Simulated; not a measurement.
Data:

VO2:
```cif
data_O8V4
_chemical_formula_sum 'V4 O8'
_space_group_name_H-M_alt 'P 1'
_space_group_IT_number 1
_cell_length_a 4.79503
_cell_length_b 4.79503
_cell_length_c 4.79503
_cell_angle_alpha 90.000
_cell_angle_beta 90.000
_cell_angle_gamma 90.000
loop_
_space_group_symop_operation_xyz
  'x, y, z'
loop_
_atom_site_label
_atom_site_type_symbol
_atom_site_fract_x
_atom_site_fract_y
_atom_site_fract_z
_atom_site_occupancy
V1 V 0.00000 0.50000 0.50000 1
V2 V 0.50000 0.50000 0.00000 1
V3 V 0.50000 0.00000 0.50000 1
V4 V 0.00000 0.00000 0.00000 1
O1 O 0.34492 0.15508 0.84492 1
O2 O 0.65508 0.84492 0.15508 1
O3 O 0.15508 0.84492 0.34492 1
O4 O 0.84492 0.15508 0.65508 1
O5 O 0.84492 0.34492 0.15508 1
O6 O 0.15508 0.65508 0.84492 1
O7 O 0.65508 0.65508 0.65508 1
O8 O 0.34492 0.34492 0.34492 1
```
Starting moments (μB, in the order of the atoms V V V V O O O O O O O O): 1.2 1.2 1.2 1.2 -0.1 -0.1 -0.1 -0.1 -0.1 -0.1 -0.1 -0.1.

This is the PBE-relaxed structure.

Problem. All from DFT-PBE with PAW potentials, unless another level is named. Estimate the electronic character.

Solution. metallic (no gap).

Problem. And the density of states at the Fermi level?

Solution. 0.98 states/eV per atom (mean over ±0.08 eV).

Problem. Predict the formation energy from the elements (no fitted shifts).

Solution. -202 kJ/mol of atoms.

Space group Pa-3. The start of the workflow was typed in or built on a structure type; neither database checked (COD, Materials Project) lists it. COD files the formula under space group No. 10, 12, 14, 136, so this cell is another polymorph or a model. Whether it is the stable phase at ambient conditions was not checked. The cell was relaxed with PBE under the symmetry of its start; its stability against distortions is not shown here. The final state is ferromagnetic, chosen from 2 collinear starts compared on coarse meshes (ties went to the first, and starts can fall back to one state), not a proven ground state. The volume moved by -22 % from the start of the relaxation. No Hubbard U is applied. The compound may be a true metal, but semilocal functionals without U, or a wrong spin order, can also close a gap. The references are the lowest solids computed at this level, not always the standard phases (solids in place of the gases).

Potentials: the later of the program's two PAW sets.
